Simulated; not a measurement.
Consider the following.

ZnCl2:
```cif
data_Cl8Zn4
_chemical_formula_sum 'Zn4 Cl8'
_space_group_name_H-M_alt 'I-42d'
_space_group_IT_number 122
_space_group_name_Hall 'I -4 2bw'
_cell_length_a 5.59346
_cell_length_b 5.59346
_cell_length_c 9.94893
_cell_angle_alpha 90.000
_cell_angle_beta 90.000
_cell_angle_gamma 90.000
loop_
_atom_site_label
_atom_site_type_symbol
_atom_site_symmetry_multiplicity
_atom_site_Wyckoff_symbol
_atom_site_fract_x
_atom_site_fract_y
_atom_site_fract_z
_atom_site_occupancy
Zn1 Zn 4 a 0.00000 0.00000 0.00000 1
Cl1 Cl 8 d 0.25000 0.27160 0.37500 1
```
(The calculation used a cell of 6 atoms; values per cell refer to that cell.)

This is the PBEsol-relaxed structure.

All from PBEsol in a plane-wave PAW code, unless another level is named. Estimate the electronic dielectric constant ε∞ (DFPT).

2.95 (xx = yy), 3.06 (zz).

Next, the Bader charges?

Zn +1.08, Cl -0.54 e.

And the Born charges (a third of the trace)?

Zn +1.94, Cl -0.97 e.

Its axis ratio c/a = 1.78 departs by over 6 % from that of the usual cell of this phase: another minimum, or an error of the functional. The cell was relaxed with PBEsol under the symmetry of its start; whether a distortion lowers the energy is not shown.

Potentials: the later of the program's two PAW sets.
